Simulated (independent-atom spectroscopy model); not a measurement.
Model calculation of the specular X-ray reflectivity by Parratt recursion with Névot-Croce roughness and Henke factors; no beam divergence or background; θ is the grazing angle of incidence, not 2θ. Photon energy 17479.3 eV (λ = 0.7093 Å).

Problem. A film of AlAs lies on GaN (density 6.15 g/cm³, roughness 0.81 nm). What thickness, density and surface roughness give this curve?

```tsv
θ (°)	log₁₀ R
0.09	-0.04
0.13	-0.13
0.17	-1.08
0.21	-1.50
0.25	-2.52
0.29	-3.39
0.33	-2.77
0.37	-3.05
0.41	-4.10
0.45	-4.39
0.49	-3.91
0.53	-4.17
0.57	-5.19
0.61	-5.51
0.65	-4.99
0.69	-5.24
0.73	-6.18
0.77	-6.68
0.81	-6.11
0.85	-6.34
0.89	-7.17
0.93	-7.86
0.97	-7.32
1.01	-7.52
1.05	-8.25
1.09	-8.98
1.13	-8.61
1.17	-8.80
```

Solution. The curve was made with thickness 12.3 nm, density 3.59 g/cm³ and roughness 0.91 nm. In a fit the fringe spacing fixes the thickness, the fringe contrast the density (the film is lighter than the substrate, whose critical angle can dominate), and the decay at high angle the roughness. Three successive clear minima on this grid, from 0.77° to 1.09°, give λ/(2Δsin θ) ≈ 13 nm without a refraction correction.
